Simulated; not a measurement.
All numbers below come from DFT PBE, scalar-relativistic, plane waves, PAW. Settings: cutoff 420 eV, Γ-centred meshes spaced at most about 0.3 Å⁻¹, and about 0.25 Å⁻¹ or finer for metals (2π included), Gaussian smearing. No spin polarisation.

All energies are static (0 K, no zero-point motion).

Two relaxed structures of HfBO:

1.

```
Hf B O
1.0
     4.02923    0.00000    0.00000
    -2.01461    3.48941    0.00000
     0.00000    0.00000    6.89328
Hf B O
2 2 2
Direct
  0.66667 0.33333 0.50000
  0.33333 0.66667 0.00000
  0.66667 0.33333 0.00000
  0.33333 0.66667 0.50000
  0.33333 0.66667 0.69673
  0.33333 0.66667 0.30328
```

2.

```
Hf B O
1.0
     3.52103    0.00000    0.00000
    -1.76051    3.04930    0.00000
     0.00000    0.00000    9.66649
Hf B O
2 2 2
Direct
  0.00000 0.00000 0.25000
  0.00000 0.00000 0.75000
  0.00000 0.00000 0.00000
  0.00000 0.00000 0.50000
  0.33333 0.66667 0.75000
  0.66667 0.33333 0.25000
```

**Question.** Which is lower in energy, and by how much?

**Answer.** Cell 2 is lower, by 0.30 eV/atom. Cell 1 has space group P-6m2 (No. 187), 16.2 Å³/atom and no gap on its mesh; cell 2 has space group P6_3/mmc (No. 194), 17.3 Å³/atom and no gap. The shortest distance is 1.36 Å (B–O) in cell 1 and 2.03 Å (Hf–O) in cell 2. The lower one is the more open, so pressure narrows the difference. In cell 1, Hf on its first site is surrounded by 3 B at 2.33 Å and 6 O at 2.69 Å; B on its first site is surrounded by 3 Hf at 2.33 Å; around O lie 1 B at 1.36 Å, 1 Hf at 2.09 Å, 3 Hf at 2.69 Å and 1 O at 2.71 Å; 2 more sites not described. In cell 2, Hf is surrounded by 3 O at 2.03 Å and 2 B at 2.42 Å; B has 2 Hf at 2.42 Å; O has 3 Hf at 2.03 Å. Both come from invented guesses.

These runs have no spin–orbit coupling, which can matter for Hf. Cells relaxed within their symmetry can be saddle points.
